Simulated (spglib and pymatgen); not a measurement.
```
CELL_PARAMETERS angstrom
      4.28870     0.00000     0.00000
     -2.14435     3.71412     0.00000
      0.00000     0.00000    21.84685
ATOMIC_POSITIONS crystal
  Cd 0.66667 0.33333 0.33312
  Cd 0.33333 0.66667 0.66688
  Cd 0.00000 0.00000 0.00000
  I  0.33333 0.66667 0.07887
  I  0.66667 0.33333 0.92113
  I  0.33333 0.66667 0.41170
  I  0.66667 0.33333 0.58830
  I  0.00000 0.00000 0.25440
  I  0.00000 0.00000 0.74560
```

Problem. Give it as an XYZ file.

Solution. 
```xyz
9
Lattice="4.2887 0.0000 0.0000 -2.1443 3.7141 0.0000 0.0000 0.0000 21.8468" Properties=species:S:1:pos:R:3 pbc="T T T"
Cd     2.1443     1.2380     7.2776
Cd     0.0000     2.4761    14.5692
Cd     0.0000     0.0000     0.0000
I      0.0000     2.4761     1.7231
I      2.1443     1.2380    20.1238
I      0.0000     2.4761     8.9943
I      2.1443     1.2380    12.8525
I      0.0000     0.0000     5.5578
I      0.0000     0.0000    16.2890
```

Coordinates from mp-567296 of the Materials Project (computed, not measured). Analysis: spglib and pymatgen, 0.01 Å.
